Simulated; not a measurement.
YOF:
```yaml
crystal:
  lattice:
    - [1.88708, 1.08951, 6.27281]
    - [-1.88708, 1.08951, 6.27281]
    - [0.00000, -2.17902, 6.27281]
  atoms:
    - { symbol: Y, position: [0.74127, 0.74127, 0.74127] }
    - { symbol: Y, position: [0.25873, 0.25873, 0.25873] }
    - { symbol: O, position: [0.62153, 0.62153, 0.62153] }
    - { symbol: O, position: [0.37847, 0.37847, 0.37847] }
    - { symbol: F, position: [0.13015, 0.13015, 0.13015] }
    - { symbol: F, position: [0.86985, 0.86985, 0.86985] }
```

Relaxed with PBEsol. Special points in fractions of this cell's reciprocal vectors: Γ (0.000, 0.000, 0.000); T (0.500, 0.500, 0.500); H2 (0.813, 0.187, 0.500); H0 (0.500, -0.187, 0.187); L (0.500, 0.000, 0.000); S0 (0.343, -0.343, 0.000); S2 (0.657, 0.000, 0.343); F (0.500, 0.000, 0.500).

Problem. List the band energies nearest the valence-band maximum at these points for plane-wave PAW PBEsol.

Solution. In eV from the valence-band maximum; about four levels below and three above (degenerate sets whole), none deeper than 8.9 eV; points with the same levels are listed once.

| k | below | above |
|---|---|---|
| Γ | -1.54 -1.54 -0.99 -0.99 -0.16 | 5.53 6.23 6.23 |
| T | -1.42 -1.42 -1.18 -1.18 -0.55 | 6.21 6.24 6.24 |
| H2 | -1.36 -0.72 -0.66 -0.01 | 4.97 6.65 6.92 |
| L | -1.32 -0.75 -0.35 -0.35 | 5.68 6.32 6.75 |
| S0 | -1.36 -0.71 -0.66 0.00 | 4.96 6.77 6.78 |
| F | -1.45 -0.53 -0.46 -0.34 | 5.47 6.63 6.82 |

Space group R-3m. The first step of the workflow began from a Materials Project structure, measured or hypothetical; the Crystallography Open Database files this formula in space group No. 166, but the cells were not matched. Its standing as an ambient phase is unchecked. Symmetry was held in the PBEsol relaxation; its stability against distortions is not shown here. No spin polarisation was allowed. Scalar-relativistic: spin–orbit coupling is off unless named, which matters more the heavier the elements.

Potentials: the later of the program's two PAW sets.
